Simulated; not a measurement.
With PBE (plane waves, PAW), CdSn2O in the trigonal phase (R3m; Cd on 3a, O on 3a, Sn on 3a, Sn on 3a) relaxes to a = 3.947 Å, c = 22.440 Å. O has 4 nearest neighbours from 2.29 Å (tetrahedral). Against the elements it lies at -0.30 eV/atom, with no fitted shifts.

Electronic character: metallic (no gap).

The start of the workflow was typed in or built on a structure type; neither database checked (COD, Materials Project) lists it. Its standing as an ambient phase is unchecked. Symmetry was held in the PBE relaxation; its stability against distortions is not shown here. The volume moved by 29 % from the start of the relaxation. The references are the lowest solids computed at this level, not always the standard phases (solids in place of the gases). Spin–orbit coupling is left out wherever it is not named.

Potentials: the earlier of the program's two PAW sets.
